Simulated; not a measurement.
A plane-wave DFT run (scalar-relativistic PAW potentials unless the input names others): input and command.

```yaml
crystal:
  lattice:
    - [3.7515917593, 0.0, 0.0]
    - [-1.8757958796, 3.2489737681, 0.0]
    - [0.0, 0.0, 6.2227322102]
  atoms:
    - { symbol: Ti, position: [0.0, 0.0, 0.9879929085], spin: 0.45 }
    - { symbol: Te, position: [0.6666666667, 0.3333333333, 0.2684769177] }
    - { symbol: Se, position: [0.3333333333, 0.6666666667, 0.7552704541] }
    - { symbol: Cu, position: [0.0, 0.0, 0.5299273965] }
basis:
  ecutwfc: 420
kpoints:
  mp_grid: { grid: [12, 12, 6] }
hamiltonian:
  xc: pbe
  dispersion: d3bj
scf:
  occupations: { method: gaussian, width: 0.1 }
  convergence: { dr2_threshold: 1.0e-06 }
output:
  forces: true
  eigenvalues: true
  stress: true
magnetization:
  spin_polarized: true
```

```bash
dft run input.yaml --threads 2 --pin off --max-ram 5120MiB --backend cpu --events-out ev --progress --plain --runs-dir out
```

Abridged log:
```
Warning: scf.convergence.dr2_threshold = 1e-6 eV is looser than this run's default, which is 1e-7 eV or tighter. The error in the forces grows as the threshold's square root, so leave the key out unless less accurate forces are enough
Warning: output.stress: scf.convergence.dr2_threshold = 1e-6 eV is looser than the 4e-10 eV advised for a printed stress (1e-10 eV for each atom of the cell: 4). ...
Basis set: ecut = 420 eV, 1521 PW (Γ), exchange–correlation on 54×54×90 points (8 copies of the dense FFT grid, shifted against one another)
Bands: 39, of which v1, the nominal top of the filled ones, is band 32 counted from 1 (31 counted from 0)
Symmetry: 6 space group operations
k-points: 100 of 864 (time reversal used)
SCF iter   1: F=—  HF=-21579.702005 eV  |F-HF|=—  |Δ(HF+E_count)|=         —  Δρ=8.13e-2 (↑8.02e-2 ↓8.13e-2) dr2=3.21e1  dr2_m=4.90e-3  M=0.502 μB ∫|m|=0.529 μB  β_m=0.30  ethr=3.10e-3  ⟨swp⟩=5.8  Hψ=27759  notcnv=0
Mixer restart at iter 1: flushing history
spin=Collinear: Kerker preconditioning applied to the charge; magnetization (m = ρ↑ − ρ↓) channel mixes plain (no charge-response kernel on spin).
SCF iter   2: F=—  HF=-21579.793588 eV  |F-HF|=—  |Δ(HF+E_count)|=   9.16e-2  Δρ=3.85e-2 (↑3.85e-2 ↓3.77e-2) dr2=6.54e0  dr2_m=3.30e-3  M=0.519 μB ∫|m|=0.561 μB  β_m=0.28  ethr=3.10e-3  ⟨swp⟩=3.0  Hψ=18034  notcnv=0  defer=337
SCF iter   3: F=—  HF=-21578.904612 eV  |F-HF|=—  |Δ(HF+E_count)|=   8.89e-1  Δρ=1.96e-2 (↑1.96e-2 ↓1.88e-2) dr2=5.24e0  dr2_m=4.64e-3  M=0.579 μB ∫|m|=0.617 μB  β_m=0.37  ethr=3.10e-3  ⟨swp⟩=2.0  Hψ=16595  notcnv=0  defer=407
SCF iter   4: F=—  HF=-21578.194391 eV  |F-HF|=—  |Δ(HF+E_count)|=   7.10e-1  Δρ=9.50e-3 (↑9.50e-3 ↓9.32e-3) dr2=1.35e0  dr2_m=5.08e-4  M=0.599 μB ∫|m|=0.654 μB  β_m=0.51  ethr=3.10e-3  ⟨swp⟩=2.3  Hψ=10577  notcnv=0  defer=376
SCF iter   5: F=—  HF=-21577.959378 eV  |F-HF|=—  |Δ(HF+E_count)|=   2.35e-1  Δρ=7.83e-3 (↑7.83e-3 ↓7.77e-3) dr2=1.92e-1  dr2_m=1.18e-3  M=0.553 μB ∫|m|=0.624 μB  β_m=0.76  ethr=2.14e-3  ⟨swp⟩=2.4  Hψ=10521  notcnv=0  defer=378
SCF iter   6: F=—  HF=-21577.979233 eV  |F-HF|=—  |Δ(HF+E_count)|=   1.99e-2  Δρ=3.11e-3 (↑3.11e-3 ↓3.10e-3) dr2=3.68e-2  dr2_m=1.29e-4  M=0.513 μB ∫|m|=0.579 μB  β_m=0.77  ethr=3.04e-4  ⟨swp⟩=2.1  Hψ=10878  notcnv=0  defer=401
SCF iter   7: F=—  HF=-21577.971643 eV  |F-HF|=—  |Δ(HF+E_count)|=   7.59e-3  Δρ=9.94e-4 (↑9.94e-4 ↓9.21e-4) dr2=7.06e-3  dr2_m=9.18e-6  M=0.509 μB ∫|m|=0.573 μB  β_m=0.76  ethr=5.84e-5  ⟨swp⟩=2.0  Hψ=13271  notcnv=0  defer=401
SCF iter   8: F=—  HF=-21577.972151 eV  |F-HF|=—  |Δ(HF+E_count)|=   5.07e-4  Δρ=7.43e-4 (↑7.43e-4 ↓7.39e-4) dr2=2.19e-3  dr2_m=1.05e-6  M=0.510 μB ∫|m|=0.574 μB  β_m=0.88  ethr=1.12e-5  ⟨swp⟩=2.0  Hψ=13104  notcnv=0  defer=401
SCF iter   9: F=—  HF=-21577.971985 eV  |F-HF|=—  |Δ(HF+E_count)|=   1.65e-4  Δρ=4.83e-4 (↑4.83e-4 ↓2.95e-4) dr2=3.89e-4  dr2_m=2.27e-5  M=0.505 μB ∫|m|=0.568 μB  β_m=0.90  ethr=3.47e-6  ⟨swp⟩=2.0  Hψ=10066  notcnv=0  defer=401
SCF iter  10: F=—  HF=-21577.972032 eV  |F-HF|=—  |Δ(HF+E_count)|=   4.70e-5  Δρ=1.54e-4 (↑1.38e-4 ↓1.54e-4) dr2=4.62e-5  dr2_m=4.46e-6  M=0.500 μB ∫|m|=0.563 μB  β_m=0.95  ethr=6.18e-7  ⟨swp⟩=2.0  Hψ=11174  notcnv=0  defer=401
SCF iter  11: F=—  HF=-21577.972039 eV  |F-HF|=—  |Δ(HF+E_count)|=   6.50e-6  Δρ=1.77e-4 (↑1.77e-4 ↓1.65e-4) dr2=5.16e-5  dr2_m=2.75e-6  M=0.497 μB ∫|m|=0.559 μB  β_m=0.95  ethr=7.33e-8  ⟨swp⟩=2.0  Hψ=13935  notcnv=0  defer=401
SCF iter  12: F=—  HF=-21577.972034 eV  |F-HF|=—  |Δ(HF+E_count)|=   5.30e-6  Δρ=7.58e-5 (↑7.58e-5 ↓7.01e-5) dr2=8.02e-6  dr2_m=1.07e-6  M=0.496 μB ∫|m|=0.558 μB  β_m=0.90  ethr=7.33e-8  ⟨swp⟩=2.1  Hψ=13974  notcnv=0  defer=401
SCF iter  13: F=—  HF=-21577.972032 eV  |F-HF|=—  |Δ(HF+E_count)|=   1.21e-6  Δρ=2.43e-5 (↑1.87e-5 ↓2.43e-5) dr2=5.87e-7  dr2_m=1.50e-7  M=0.494 μB ∫|m|=0.556 μB  β_m=0.80  ethr=1.27e-8  ⟨swp⟩=2.0  Hψ=14163  notcnv=0  defer=401
SCF iter  14: F=—  HF=-21577.972032 eV  |F-HF|=—  |Δ(HF+E_count)|=   1.52e-7  Δρ=1.58e-5 (↑1.58e-5 ↓9.62e-6) dr2=9.22e-8  dr2_m=9.57e-8  M=0.494 μB ∫|m|=0.555 μB  β_m=0.90  ethr=9.32e-10  ⟨swp⟩=2.0  Hψ=13955  notcnv=0  defer=401
SCF iter  15: F=—  HF=-21577.972032 eV  |F-HF|=—  |Δ(HF+E_count)|=   6.73e-8  Δρ=7.34e-6 (↑5.86e-6 ↓7.34e-6) dr2=2.05e-7  dr2_m=8.16e-10  M=0.493 μB ∫|m|=0.554 μB  β_m=0.88  ethr=1.46e-10  ⟨swp⟩=2.1  Hψ=13394  notcnv=0  defer=401
SCF iter  16: F=-21577.972032 eV  HF=-21577.972032 eV  |F-HF|=4.85e-8  |Δ(HF+E_count)|=   1.35e-8  Δρ=2.83e-6 (↑2.34e-6 ↓2.83e-6) dr2=4.96e-8  dr2_m=8.65e-11  M=0.493 μB ∫|m|=0.554 μB  ethr=1.46e-10  ⟨swp⟩=8.2  Hψ=30143  notcnv=0
SCF 1 converged in 16 iterations: F = -21577.972032 eV  dr2 = 4.96e-8
SCF converged after 16 iterations
Magnetization: 0.4930 μB (31.7465 up, 31.2535 down)
Absolute magnetization: 0.5558 μB (∫|ρ↑−ρ↓|, with the PAW one-centre terms)
Spin contamination: 0.0104 ħ² per cell (⟨S²⟩ above its minimum at these occupations)
Per-site moments (μB) at R_I (Å): [(0.37202106, 1.07477230), (-0.01232547, 1.11744125), (0.00100639, 1.06436062), (0.01364986, 1.06436062)]
Free energy (F): -21577.972032 eV
Harris-Foulkes:  -21577.972032 eV  (|F-HF|=4.85e-8)
Internal energy: -21577.958163 eV  (E = F + TS)
E sigma→0 (E₀):  -21577.965098 eV
Entropy (-TS):   -0.013869 eV (-3.467 meV/atom)
Fermi energy:    13.543807 eV
  E_disp       = -2.107136  (pairwise vdW)
--- Forces (eV/Å), atoms counted from 1 ---
  atom   1  Ti     0.00000000     0.00000000     0.00411944
  atom   2  Te     0.00000000     0.00000000     0.00821143
  atom   3  Se     0.00000000     0.00000000    -0.00968395
  atom   4  Cu     0.00000000     0.00000000    -0.00277427
--- Stress (GPa, compression-positive) ---
        0.004378       0.000000       0.000000
        0.000000       0.004378       0.000000
        0.000000       0.000000       0.029345
  P = ⅓ Tr σ = 0.0127 GPa (0.127 kbar)
```

Apart from outputs, empty bands and the relaxation, which only the reference makes, the input differs from a reference run on usual settings in scf.convergence.dr2_threshold: not typed → 1e-06. The reference, at the same geometry, ended its own course with pressure 0.01 GPa, largest force 0.010 eV/Å, no gap on the mesh. This run converged in 16 SCF iterations with an energy at zero smearing within 0.01 meV/atom of the reference's, pressure 0.01 GPa, largest force 0.010 eV/Å, no gap on the mesh.

The run took 60 s on 2 threads of Arm Neoverse V1, with other jobs on the host, peak memory 0.71 GiB.